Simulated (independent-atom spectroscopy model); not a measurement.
## Ion backscattering of Rb₂LiYBr₆

Material: Rb₂LiYBr₆, density 3.624 g/cm³ (from a DFT-relaxed cell). Simulated ion backscattering from a thin film (Rutherford cross sections with L'Ecuyer screening, mean atomic weights, no energy loss or resonances); ideal resolution, and atoms about as light as the ion give no peak.

Conditions: 2.3 MeV ⁴He ions, scattering angle 170°.

| energy (keV) | assignment | relative intensity | kinematic factor | cross section (b/sr) |
| --- | --- | --- | --- | --- |
| 169 | Li | 0.056 | 0.0733 | 0.00403 |
| 1885 | Br | 100.0 | 0.8195 | 1.21 |
| 1910 | Rb | 37.3 | 0.8302 | 1.35 |
| 1923 | Y | 20.7 | 0.8362 | 1.50 |

Q: How do the shares of the listed intensity compare with the atomic fractions?

A: Br: 63.3 % of the intensity, 60.0 % of the atoms; Rb: 23.6 % of the intensity, 20.0 % of the atoms; Y: 13.1 % of the intensity, 10.0 % of the atoms; Li: 0.0 % of the intensity, 10.0 % of the atoms. The Rutherford cross section grows roughly as Z².
